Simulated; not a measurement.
## E(q) of CoMo (P-6m2)

The source of the geometry is a structure from the Materials Project; atoms and cell stay fixed.

Common settings: PBE, 12×12×7 k mesh, Fermi–Dirac smearing of 0.05 eV. PAW means the program on its default frozen-core files; LAPW is all-electron LAPW. Site moments are integrated in spheres about the atoms, whose radii differ between the methods.

Input of the first run:

```yaml
crystal:
  lattice:
    - [2.6949279053, 0.0, 0.0]
    - [-1.3474639526, 2.3338760273, 0.0]
    - [0.0, 0.0, 4.183618]
  atoms:
    - { symbol: Co, position: [0.6666666667, 0.3333333333, 0.5], spin: 0.5, spin_axis: [1.0, 0.0, 0.0] }
    - { symbol: Mo, position: [0.3333333333, 0.6666666667, 0.0] }
magnetization:
  noncollinear: true
  spin_spiral: { q: [0.0, 0.0, 0.0] }
kpoints:
  mp_grid: { grid: [12, 12, 7] }
scf:
  occupations: { method: fermi_dirac, width: 0.05 }
  lower_state_search: "off"
hamiltonian:
  xc: pbe
  pseudopotentials: { kind: paw }
output:
  eigenvalues: false
```

Command: `dft run input.yaml --threads 2 --pin off --max-ram 5120MiB --backend cpu --events-out ev --progress --plain --runs-dir out`

The input for «spiral at 0.167 of the way from Γ to M» by LAPW differs from it in these lines, output keys apart:

```diff
-  spin_spiral: { q: [0.0, 0.0, 0.0] }
+  spin_spiral: { q: [0.0833333333, 0.0, 0.0] }
-  mp_grid: { grid: [12, 12, 7] }
+  mp_grid: { grid: [12, 12, 7], shift: [0.5, 0.0, 0.0] }
-  pseudopotentials: { kind: paw }
+  pseudopotentials: { kind: all_electron, lapw: { basis_error: 0.001 } }
```

Flat spirals without spin–orbit coupling: moments start in the xy plane and turn about z by q·R from cell to cell, and their directions inside a cell are free. q runs from Γ to M = (0.500, 0.000, 0.000) in reciprocal cell vectors. Energies count from each method's run at q = 0. Each q is a vector of the k mesh, and the mesh is shifted by q/2 where needed, so that both spin components are sampled on the same points as at q = 0. In the program a GGA is taken by the program's default for non-collinear spins.

```json
{"fraction of Γ–M": "0.000", "q (1/Å)": "0.000", "ΔF PAW (meV/cell)": "0.0", "ΔF LAPW (meV/cell)": "0.0", "largest moment, PAW (μB)": "?"}
{"fraction of Γ–M": "0.167", "q (1/Å)": "0.224", "ΔF PAW (meV/cell)": "+1.8", "ΔF LAPW (meV/cell)": "+1.7", "largest moment, PAW (μB)": "0.53"}
{"fraction of Γ–M": "0.333", "q (1/Å)": "0.449", "ΔF PAW (meV/cell)": "+5.3", "ΔF LAPW (meV/cell)": "–", "largest moment, PAW (μB)": "0.51"}
{"fraction of Γ–M": "0.500", "q (1/Å)": "0.673", "ΔF PAW (meV/cell)": "?", "ΔF LAPW (meV/cell)": "–", "largest moment, PAW (μB)": "0.36"}
{"fraction of Γ–M": "0.667", "q (1/Å)": "0.897", "ΔF PAW (meV/cell)": "+10.1", "ΔF LAPW (meV/cell)": "–", "largest moment, PAW (μB)": "0.00"}
{"fraction of Γ–M": "0.833", "q (1/Å)": "1.122", "ΔF PAW (meV/cell)": "+10.1", "ΔF LAPW (meV/cell)": "+10.5", "largest moment, PAW (μB)": "0.00"}
{"fraction of Γ–M": "1.000", "q (1/Å)": "1.346", "ΔF PAW (meV/cell)": "+10.1", "ΔF LAPW (meV/cell)": "–", "largest moment, PAW (μB)": "0.00"}
```

Question: What belongs in the row "0.500", column "ΔF PAW (meV/cell)"?

Answer: +9.1.

Question: Give the missing entry: row "0.000", column "largest moment, PAW (μB)".

Answer: 0.48.

q = 0 is the lowest point, but the next lies within 2.0 meV per cell, which this mesh may not resolve.

Question: A further pair of PAW runs: cone of 15 degrees at 0.667 of the way from Γ to M (directions held, energy taken at the target), against the same at q = 0. What is the energy difference?

Answer: +0.7 meV/cell, with a largest moment of 0.48 μB.

The runs typed with the search for lower states off end where their start leads.

Run times: 12 timed runs behind this (inputs of 2 atoms) took 39 s to 19 min of wall time each (median 3.9 min), on 2 threads of Arm Neoverse N1. The hosts were shared with other jobs. The program was a development build.
